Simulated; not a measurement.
Screening note. When a metal or semiconductor film converts to its oxide, the product takes more or less room than the layer it consumed. Under 1 the scale is porous; far over 2 it tends to buckle or spall.

The reference row is α-quartz SiO2. A film 10 nm thick converts fully, free to grow only along its normal.

Levels of theory: volume per atom: r²SCAN, relaxed cell; the element's atomic volume: r²SCAN, the element in its room-temperature structure; ΔH_f: r²SCAN, 0 K, against the elements in the same set-up, no fitted corrections.

Not checked to be the ambient phase: Ti2O3 (corundum); Ti2O (anti-CdI2 type). No claim is made that these are known or stable phases: TiO2 (C2/m, mS24). Spin–orbit coupling is left out unless named. The titanium oxides were run without spin polarisation or a Hubbard term, Ti2O3 coming out as a metal. No other phase of the formula is at hand at the same level beside Ti2O (anti-CdI2 type), Ti2O3 (corundum). ΔH_f counts from the lowest computed solid of each element, oxygen or nitrogen as a molecular crystal: O (C2/m, antiferromagnetic), Si (Fd-3m), Ti (P6/mmm, the ω phase, whereas the element's volume is that of hcp Ti).

Working rules: volume per host atom = V × atoms per host atom; ratio = product volume per host atom/element's volume; thickness = start × ratio.

| crystal | V (Å³/atom) | atoms per host atom | V of the element (Å³/atom) | ΔH_f (eV/atom) | product volume per host atom (Å³) | Pilling–Bedworth ratio | final thickness (nm) |
|---|---|---|---|---|---|---|---|
| Ti2O3 (corundum) | 10.31 | 2.500 | 17.31 | −3.140 | (withheld) | (withheld) | (withheld) |
| Ti2O (anti-CdI2 type) | 12.10 | 1.500 | 17.31 | −1.966 | (withheld) | (withheld) | (withheld) |
| α-quartz SiO2, reference | 12.62 | 3.000 | 20.17 | −2.994 | 37.860 | 1.877 | 18.8 |
| TiO2 (C2/m, mS24) | 11.89 | 3.000 | 17.31 | −3.297 | (withheld) | (withheld) | (withheld) |

### Question
Some entries are withheld; supply them.

### Answer

- TiO2 (C2/m, mS24): product volume per host atom: 11.89 × 3.000 = 35.670 Å³; Pilling–Bedworth ratio: 35.670/17.31 = 2.061; final thickness: 10 × 2.061 = 20.6 nm.
- Ti2O (anti-CdI2 type): product volume per host atom: 12.10 × 1.500 = 18.150 Å³; Pilling–Bedworth ratio: 18.150/17.31 = 1.049; final thickness: 10 × 1.049 = 10.5 nm.
- Ti2O3 (corundum): product volume per host atom: 10.31 × 2.500 = 25.775 Å³; Pilling–Bedworth ratio: 25.775/17.31 = 1.489; final thickness: 10 × 1.489 = 14.9 nm.

By Pilling–Bedworth ratio (lowest first): Ti2O (anti-CdI2 type) (1.049 ± 0.035), Ti2O3 (corundum) (1.489 ± 0.049), α-quartz SiO2 (1.877 ± 0.062), TiO2 (C2/m, mS24) (2.061 ± 0.068). The ± follows from allowances picked for this note (volume per atom 1 %, element's atomic volume 1 %, 3 % for the model), carried to first order and added in quadrature; ≈ joins neighbours closer than their two ± added in quadrature.

Under 1: none. From 1 to 2: Ti2O3 (corundum), Ti2O (anti-CdI2 type), α-quartz SiO2. Over 2: TiO2 (C2/m, mS24); rutile, the usual scale on hot titanium, is denser and gives a lower ratio.

Grown layers are often amorphous and less dense than these crystals (thermal SiO2 exceeds the quartz figure). Phases over 50 meV/atom above the lowest one at hand were not drawn (by r²SCAN where it compared them, else by the largest value; a layered or molecular lowest phase counts only with a dispersion term); other phases could lie lower still. Rows were sampled with a lean to familiar crystals, related or not, whatever their agreement with measurement; tables with many equal figures were not kept. Limits of the draw: ΔH_f under −0.1 eV/atom, no layered crystals; for ΔH_f, runs without a dispersion term and no Mn. As a rule kept out of such tables: 4f compounds, cells found unstable in the tests at hand, cells close to a higher symmetry, and runs set to a pressure or over 12 % in volume from the crystal's fullest run.
